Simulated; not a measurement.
## Calculated with an electronic-structure code: TbC, single run

input.yaml:

```yaml
crystal:
  lattice:
    - [-2.22726907, 3.4029751, 2.8636093]
    - [4.45453915, 0.0, 0.0]
    - [2.22726907, 3.4029751, -2.8636093]
  atoms:
    - { symbol: Tb, position: [0.2446, 0.0, 0.2446], spin: 5.8 }
    - { symbol: Tb, position: [0.7554, 0.0, 0.7554], spin: 5.8 }
    - { symbol: C, position: [0.3886, 0.3886, 0.6114] }
    - { symbol: C, position: [0.6114, 0.6114, 0.3886] }
kpoints:
  mp_grid: { grid: [5, 5, 5], shift: [0, 0, 0] }
magnetization:
  spin_polarized: true
scf:
  occupations: { method: methfessel_paxton, width: 0.0274 }
  max_iter: 75
hamiltonian:
  pseudopotentials: { kind: paw }
  xc: pbe
  hubbard: { sites: [{ species: Tb, l: g, u_eff: 30.0 }] }
basis:
  ecutwfc: 420
output:
  forces: true
  stress: true
  eigenvalues: true
```

Launch command:

```bash
dft run input.yaml --threads 1 --pin off --max-ram 2560MiB --backend cpu --events-out ev --progress --plain --runs-dir out
```

Origin of the cell: a known structure type with other elements, at an estimated volume, so it need not be a known compound.

Output:

```
Error: YAML parse error: error: line 21 column 12: hamiltonian.hubbard: unknown variant `g`, expected one of `s`, `p`, `d`, `f`
  --> <input>:21:12
   |
19 |   pseudopotentials: { kind: paw }
20 |   xc: pbe
21 |   hubbard: { sites: [{ species: Tb, l: g, u_eff: 30.0 }] }
   |            ^ hamiltonian.hubbard: unknown variant `g`, expected one of `s`, `p`, `d`, `f`
22 | basis:
23 |   ecutwfc: 420
   |
```

Question: What went wrong?

Answer: It holds a U on a shell that isn't there: `hamiltonian.hubbard` typed as { sites: [{ species: Tb, l: g, u_eff: 30.0 }] }. The program refused the input.

Time and hardware: the run behind this (4 atoms in its input) lasted 0.03 s of wall time on one thread of Intel Xeon 6975P-C (Granite Rapids). The host was shared with other jobs. The program was a development build.
